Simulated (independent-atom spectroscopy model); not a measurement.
Calculated: refractive index n = 1 − δ + i β from Henke atomic scattering factors, independent atoms; the tables cover 30 eV to 30 keV.

The intended calculation: LiAsF₆, density 3.638 g/cm³, photon energy 2293.2 eV.

Task: The run returned δ = 1.338e-05 and β = 1.843e-06. What was wrong with the input?

Result: The density was typed ten times too small, and δ and β scale with it. The sound input gives δ = 1.338e-04 and β = 1.843e-05. The typed input was:

```yaml
formula: LiAsF6
density: 0.3638   # g/cm3
photon_energy: 2293.2   # eV
```
